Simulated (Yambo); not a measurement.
Yambo run on a free-standing MoSe₂ monolayer (symmetry P-6m2, slab cell 16.3 Å high). The wavefunctions come from this Quantum ESPRESSO step (PBE, PseudoDojo stringent norm-conserving files, scalar-relativistic):

```
&CONTROL
  calculation = 'nscf'
  pseudo_dir = './pseudo'
  outdir = './out'
/
&SYSTEM
  ibrav = 0
  nat = 3
  ntyp = 2
  ecutwfc = 104.0
  ecutrho = 416.0
  occupations = 'fixed'
  force_symmorphic = .true.
  nbnd = 123
  assume_isolated = '2D'
/
&ELECTRONS
  conv_thr = 3.0000000000000004e-09
  diago_full_acc = .true.
  diago_thr_init = 1e-08
/
ATOMIC_SPECIES
Se 78.9710 Se.upf
Mo 95.9500 Mo.upf
CELL_PARAMETERS angstrom
  3.283374242811   0.000000000000   0.000000000000
 -1.641687121406   2.843485504406   0.000000000000
  0.000000000000   0.000000000000  16.300000000000
ATOMIC_POSITIONS crystal
Se   0.333333333000   0.666666667000  -0.102762919200
Se   0.333333333000   0.666666667000   0.102762919200
Mo   0.666666666333   0.333333333667  -0.000000000000
K_POINTS automatic
6 6 1 0 0 0
```

Yambo input:

```
rim_cut
gw0
dyson
el_el_corr
HF_and_locXC
ppa
em1d
rim_w
RandQpts= 1000000
RandGvec= 2 Ry
CUTGeo= "slab z"
EXXRLvcs= 104 Ry
VXCRLvcs= 416 Ry
Chimod= "HARTREE"
% BndsRnXp
 20 | 122 |
%
NGsBlkXp= 6 Ry
% LongDrXp
 1.0 | 1.0 | 0.0 |
%
RandGvecW= 1000 mRy
PPAPntXp= 27.2114 eV
% GbndRnge
 1 | 122 |
%
GTermKind= "BG"
DysSolver= "n"
ExtendOut
% QPkrange
 1 | 1 | 31 | 32 |
 4 | 4 | 31 | 32 |
 7 | 7 | 31 | 32 |
%
```

k points by index: 1 = Γ, 4 = M, 7 = K.

The o-*.qp file then holds:

```
#    K-point    Band    Eo [eV]    E [eV]    E-Eo [eV]    Vxc [eV]    Vnlxc [eV]    Sc|Eo [eV]    Sc|E [eV]    dSc/dw|Eo [eV]    Re(Z)    Im(Z)
#
    1    31    -0.361720    -0.430516    -0.068796    -15.52499    -16.48605    0.867571    0.892265    -9.735410    0.736486    -0.003465
    1    32    2.919978    3.678866    0.758888    -16.43805    -12.11273    -3.298646    -3.566439    -9.597424    0.739245    -0.003612
    4    31    -0.605177    -0.784409    -0.179232    -15.15503    -16.98771    1.592202    1.653452    -9.284204    0.745591    -0.003484
    4    32    1.964714    2.801632    0.836918    -18.44289    -13.67598    -3.612614    -3.929991    -10.31460    0.725117    -0.003521
    7    31    0.000000    0.055889    0.055889    -16.38299    -16.77629    0.469366    0.449194    -9.853699    0.734136    -0.003384
    7    32    1.552975    2.306396    0.753421    -17.61180    -13.41219    -3.165584    -3.446187    -10.13008    0.728701    -0.003506
```
(The two width columns are left out.) Convergence of these settings isn't established.

Spin-orbit coupling is not included.

Geometry relaxed with PBE+D3(BJ).
